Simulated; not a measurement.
A relaxed structure of W$_{2}$C. Space group P-3m1 (No. 164), AFLOW prototype AB2_hP3_164_a_d (C6, as in CdI2). Level of theory: PBEsol (plane waves to 420 eV, PAW, scalar-relativistic).

Space group P-3m1 (No. 164); a = b = 3.0341 Å, c = 4.6441 Å, α = β = 90.00°, γ = 120.00°

```
atom  site  symmetry       x       y       z
----  ----  --------  ------  ------  ------
C       1a      -3m.  0.0000  0.0000  0.0000
W       2d       3m.  0.3333  0.6667  0.2541
```

For W2C, the volume per atom comes out as 12.34 Å³. The band gap is no gap (metallic) and the density of states at the Fermi level comes out as about 0.45 states/eV/atom (0.05 eV Fermi–Dirac broadening, 18×18×10 k-mesh). The shortest distances is C–W 2.11 Å; W–W 2.88 Å; C–C 3.03 Å and the k-mesh is 18×18×10.

No spin polarisation in the result.

The run could not lose the symmetry of its start.

The first start was generated by placing the elements on the sites of a structure type. Materials Project lists a structure of W2C in the same space group, P-3m1 (No. 164); the sites were not compared with it, nor with measured phases.
